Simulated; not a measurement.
ZnO:
```cif
data_O4Zn4
_chemical_formula_sum 'O4 Zn4'
_space_group_name_H-M_alt 'Fm-3m'
_space_group_IT_number 225
_space_group_name_Hall '-F 4 2 3'
_cell_length_a 4.26752
_cell_length_b 4.26752
_cell_length_c 4.26752
_cell_angle_alpha 90.000
_cell_angle_beta 90.000
_cell_angle_gamma 90.000
loop_
_atom_site_label
_atom_site_type_symbol
_atom_site_symmetry_multiplicity
_atom_site_Wyckoff_symbol
_atom_site_fract_x
_atom_site_fract_y
_atom_site_fract_z
_atom_site_occupancy
O1 O 4 a 0.00000 0.00000 0.00000 1
Zn1 Zn 4 b 0.50000 0.50000 0.50000 1
```
(The calculation used a cell of 2 atoms; values per cell refer to that cell.)

Relaxed with r²SCAN.

Question: Which orbitals make up the states near the band edges in plane-wave PAW r²SCAN?

Answer: Top 1 eV of the valence band: O 2p 76 %, Zn 3d 21 %. Bottom 1 eV of the conduction band: Zn 4s 56 %, O 2s 30 %, O 2p 13 %. Projections are on Löwdin-orthogonalised atomic valence shells; empty p or d shells of many metals are not among them.

Question: Tabulate the density of states.

Answer: States/eV per cell of 2 atoms, in 0.25 eV bins, energy from the valence-band maximum.

| E (eV) | total | Zn 3d | O 2p | Zn 4s |
|---|---|---|---|---|
| -7.56 | 0.00 | 0.00 | 0.00 | 0.00 |
| -7.31 | 0.22 | 0.07 | 0.11 | 0.04 |
| -7.06 | 0.50 | 0.17 | 0.24 | 0.09 |
| -6.81 | 0.91 | 0.35 | 0.42 | 0.14 |
| -6.56 | 1.70 | 0.72 | 0.75 | 0.21 |
| -6.31 | 1.96 | 0.89 | 0.87 | 0.19 |
| -6.06 | 1.40 | 0.70 | 0.59 | 0.08 |
| -5.81 | 6.38 | 4.36 | 1.92 | 0.03 |
| -5.56 | 5.65 | 4.37 | 1.23 | 0.01 |
| -5.31 | 3.24 | 2.81 | 0.41 | 0.01 |
| -5.06 | 1.69 | 1.53 | 0.15 | 0.00 |
| -4.81 | 3.44 | 3.35 | 0.09 | 0.00 |
| -4.56 | 11.93 | 11.74 | 0.13 | 0.00 |
| -4.31 | 0.96 | 0.90 | 0.03 | 0.00 |
| -4.06 | 0.30 | 0.23 | 0.06 | 0.00 |
| -3.81 | 1.34 | 0.84 | 0.41 | 0.07 |
| -3.56 | 3.95 | 2.29 | 1.25 | 0.32 |
| -3.31 | 1.65 | 0.78 | 0.62 | 0.16 |
| -3.06 | 1.28 | 0.42 | 0.71 | 0.09 |
| -2.81 | 1.17 | 0.30 | 0.77 | 0.05 |
| -2.56 | 1.06 | 0.25 | 0.74 | 0.03 |
| -2.31 | 1.13 | 0.25 | 0.82 | 0.02 |
| -2.06 | 1.32 | 0.28 | 0.96 | 0.03 |
| -1.81 | 1.49 | 0.30 | 1.11 | 0.03 |
| -1.56 | 1.64 | 0.30 | 1.28 | 0.02 |
| -1.31 | 1.54 | 0.29 | 1.19 | 0.02 |
| -1.06 | 1.40 | 0.28 | 1.07 | 0.01 |
| -0.81 | 1.35 | 0.28 | 1.03 | 0.01 |
| -0.56 | 1.36 | 0.29 | 1.04 | 0.00 |
| -0.31 | 1.35 | 0.29 | 1.04 | 0.00 |
| -0.06 | 0.67 | 0.15 | 0.52 | 0.00 |
| 0.19 | 0.00 | 0.00 | 0.00 | 0.00 |
| 0.44 | 0.00 | 0.00 | 0.00 | 0.00 |
| 0.69 | 0.00 | 0.00 | 0.00 | 0.00 |
| 0.94 | 0.00 | 0.00 | 0.00 | 0.00 |
| 1.19 | 0.00 | 0.00 | 0.00 | 0.00 |
| 1.44 | 0.00 | 0.00 | 0.00 | 0.00 |
| 1.69 | 0.00 | 0.00 | 0.00 | 0.00 |
| 1.94 | 0.01 | 0.00 | 0.00 | 0.01 |
| 2.19 | 0.01 | 0.00 | 0.00 | 0.01 |
| 2.44 | 0.02 | 0.00 | 0.00 | 0.01 |
| 2.69 | 0.03 | 0.00 | 0.01 | 0.01 |
| 2.94 | 0.03 | 0.00 | 0.01 | 0.02 |
| 3.19 | 0.04 | 0.00 | 0.01 | 0.02 |
| 3.44 | 0.05 | 0.00 | 0.01 | 0.03 |
| 3.69 | 0.06 | 0.00 | 0.02 | 0.03 |
| 3.94 | 0.07 | 0.00 | 0.02 | 0.04 |
| 4.19 | 0.08 | 0.00 | 0.02 | 0.04 |
| 4.44 | 0.10 | 0.00 | 0.03 | 0.05 |
| 4.69 | 0.11 | 0.00 | 0.03 | 0.06 |
| 4.94 | 0.13 | 0.00 | 0.04 | 0.07 |
| 5.19 | 0.19 | 0.00 | 0.04 | 0.12 |
| 5.44 | 0.28 | 0.00 | 0.05 | 0.18 |
| 5.69 | 0.36 | 0.00 | 0.07 | 0.24 |
| 5.94 | 0.50 | 0.00 | 0.09 | 0.32 |
| 6.19 | 0.63 | 0.00 | 0.11 | 0.39 |
| 6.44 | 0.67 | 0.00 | 0.11 | 0.38 |

This is a known high-pressure phase of the composition, computed here at zero pressure and temperature. Symmetry was held in the r²SCAN relaxation; whether a distortion lowers the energy is not shown. The volume moved by 16 % from the start of the relaxation.

Potentials: the later of the program's two PAW sets.
